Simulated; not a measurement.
# Settings compared: TlVCl3

Run with:

```bash
dft run input.yaml --threads 1 --pin off --max-ram 2560MiB --backend cpu --events-out ev --progress --plain --runs-dir out
```

Input:

```yaml
crystal:
  lattice:
    - [6.960954, 0.0, 0.0]
    - [-3.480477, 6.028366, 0.0]
    - [0.0, 0.0, 5.901024]
  atoms:
    - { symbol: V, position: [0.0, 0.0, 0.0] }
    - { symbol: V, position: [0.0, 0.0, 0.5] }
    - { symbol: Tl, position: [0.3333, 0.6667, 0.75] }
    - { symbol: Tl, position: [0.6666, 0.3333, 0.25] }
    - { symbol: Cl, position: [0.1666, 0.3332, 0.25] }
    - { symbol: Cl, position: [0.8334, 0.1666, 0.75] }
    - { symbol: Cl, position: [0.6668, 0.8334, 0.25] }
    - { symbol: Cl, position: [0.8334, 0.6668, 0.75] }
    - { symbol: Cl, position: [0.1666, 0.8334, 0.25] }
    - { symbol: Cl, position: [0.3332, 0.1666, 0.75] }
  symmetry: { tolerance: 0.0003 }
kpoints:
  mp_grid: { grid: [3, 3, 3], shift: [0, 0, 0] }
magnetization:
  spin_polarized: false
scf:
  occupations: { method: fermi_dirac, width: 0.0357 }
hamiltonian:
  pseudopotentials: { kind: paw }
  xc: r2scan
basis:
  ecutwfc: 500
output:
  forces: true
  stress: true
  eigenvalues: true
```

Origin of the cell: a known structure type with other elements, at an estimated volume, so it need not be a known compound.

Output of this run (shortened):

```
Warning: the atoms were moved onto the symmetric positions of the space group found under crystal.symmetry.tolerance 3.0e-4 (fractional; no operation is sought that the atoms, as they stand i […]
Pseudopotentials: kind: paw
Pseudopotential: V, paw, valence charge 13, recommended cutoff 500 eV (meta_gga), V.paw
Pseudopotential: Tl, paw, valence charge 13, recommended cutoff 500 eV (meta_gga), Tl.paw
Pseudopotential: Cl, paw, valence charge 7, recommended cutoff 500 eV (meta_gga), Cl.paw
Functional definition: r2SCAN
  exchange = r2scan_x(k0 = k0, k1 = k1, a1 = a1)
  correlation = r2scan_c
Crystal: 10 atoms, lattice volume = 247.626 Å³
Basis set: ecut = 500 eV, 6297 PW (Γ), exchange–correlation on 216×216×180 points (64 copies of the dense FFT grid, shifted against one another)
Bands: 57, of which v1, the nominal top of the filled ones, is band 47 counted from 1 (46 counted from 0)
[… 12 lines left out …]
Initial density: superposition of atomic densities (neutral atoms: chi_scale 0, normalization atom), corrected by the library's trained network
Functional: x = r2scan, c = r2scan; τ floored in thin density (d = 2e-4 eV/Å³)
SCF iter   1: F=—  HF=-35263.382908 eV  Δρ=9.60e-3  dr2=2.63e-1  dr2_τ=8.72e-2
SCF iter   2: F=—  HF=-35263.542563 eV  Δρ=5.31e-3  dr2=8.46e-2  dr2_τ=3.72e-3  defer=11
SCF iter   3: F=—  HF=-35263.531566 eV  Δρ=3.96e-3  dr2=6.70e-2  dr2_τ=1.00e-3  defer=11
SCF iter   4: F=—  HF=-35263.526734 eV  Δρ=3.15e-3  dr2=3.76e-2  dr2_τ=4.18e-4  defer=11
SCF iter   5: F=—  HF=-35263.522242 eV  Δρ=1.43e-3  dr2=8.45e-3  dr2_τ=2.60e-4  defer=11
SCF iter   6: F=—  HF=-35263.520966 eV  Δρ=3.82e-4  dr2=4.61e-4  dr2_τ=1.15e-5  defer=11
SCF iter   7: F=—  HF=-35263.521028 eV  Δρ=8.71e-5  dr2=2.56e-5  dr2_τ=1.27e-6  defer=10
SCF iter   8: F=—  HF=-35263.520918 eV  Δρ=2.09e-5  dr2=1.11e-6  dr2_τ=8.76e-8  defer=10
SCF iter   9: F=-35263.520919 eV  HF=-35263.520919 eV  Δρ=5.79e-6  dr2=4.96e-8  dr2_τ=6.15e-9
SCF 1 converged in 9 iterations: F = -35263.520919 eV  dr2 = 4.96e-8
SCF converged after 9 iterations
Free energy (F): -35263.520919 eV
Harris-Foulkes:  -35263.520919 eV  (|F-HF|=3.88e-8)
Internal energy: -35263.387172 eV  (E = F + TS)
E sigma→0 (E₀):  -35263.454045 eV
Entropy (-TS):   -0.133747 eV (-13.375 meV/atom)
Fermi energy:    7.372774 eV
--- Per-component energies (eV) ---
  E_band       = -751.461745
  E_kinetic    = 2294.340320
  E_local      = -7120.973023  (includes V_loc(G=0)·N_el)
  E_nonlocal   = 723.819255
  E_hartree    = 2840.327666
  E_xc         = -1311.365349
  E_vxc        = -1482.619742  (∫ρ·V_xc dr)
  E_paw        = -26623.630998  (= ΣΔE_a)
  E_vpaw       = -936.885215  (= ΣTr[D̂ρ^β])
  E_aug_tail   = 0.000613  (compensation charges beyond the density's cutoff)
  E_vtau       = 90.204925  (kinetic-family band-sum trace: ∫τ·v_τ [+ j·A + Jᵃ·Aᵃ] dr)
  E_ewald      = -6066.635176
  E_core_change = 0.729519  (= ΣΔE_core)
  E_smearing   = -0.133747  (= −TS)
  Σ components = -35263.520919   (vs F -35263.520919, Δ=0.00e0)
--- Forces (eV/Å), atoms counted from 1 ---
  atom   1  V     -0.000000     0.000000     0.000000
[… 4 lines left out …]
  atom   6  Cl     0.414768    -0.239467     0.000000
  atom   7  Cl     0.414768     0.239467     0.000000
  atom   8  Cl     0.000000     0.478933     0.000000
  atom   9  Cl    -0.414768     0.239467     0.000000
  atom  10  Cl    -0.414768    -0.239467     0.000000
  max |Σ_I F_I| component: 5.55e-17 eV/Å
--- Stress (GPa, compression-positive) ---
       -1.452541      -0.000000       0.000000
        0.000000      -1.452541       0.000000
        0.000000       0.000000      -6.187829
  P = ⅓ Tr σ = -3.0310 GPa (-30.310 kbar)
```

The same input was run again with these changes:

1. `hamiltonian.hubbard` default → { sites: [{ species: V, l: d, u_eff: 5.0 }], double_counting: fll }; `scf.occupations.method` fermi_dirac → gaussian; `scf.occupations.width` 0.0357 → 0.005
2. `scf.n_extra_bands` default → 2; `scf.occupations.width` 0.0357 → default; `scf.occupations.method` fermi_dirac → tetrahedron
3. `basis.ecutwfc` 500 → "350 eV"
4. `kpoints.mp_grid.grid` [3, 3, 3] → [3, 2, 4]; `scf.max_iter` default → 80

| run | end | SCF iterations | P (GPa) | max force component (eV/Å) | moment (μB) | ΔE(σ→0) (meV/atom) |
| --- | --- | --- | --- | --- | --- | --- |
| base | converged | 9 | -3.03 | 0.479 | – | 0 |
| 1 | converged | 12 | -1.53 | 0.213 | – | – |
| 2 | converged | 8 | -3.04 | 0.404 | – | 3.01 |
| 3 | converged | 10 | -3.02 | 0.479 | – | 4.51 |
| 4 | converged | 14 | -2.97 | 0.432 | – | 1.64 |

Energies are compared only where functional, datasets, charge and starting cell are the same.

Not properties of the system: run 3 (too coarse or loose: `basis.ecutwfc` = "350 eV").

Caveats of the base run: no spin polarisation, so a magnetic state may lie lower; no spin-orbit coupling, though heavy elements are present; the k mesh is coarse if the cell is a metal.

Run 2: forces and stress under tetrahedra may miss the slope of the energy.
Run 3: the cutoff lies below the datasets' advice.
Run 4: the k mesh keeps only part of the crystal's symmetry.

Time of the base run: 9.7 s on 1 thread of Intel(R) Xeon(R) Platinum 8559C (Emerald Rapids), on a shared host, peak memory 1.1 GiB, from the program's own first density.
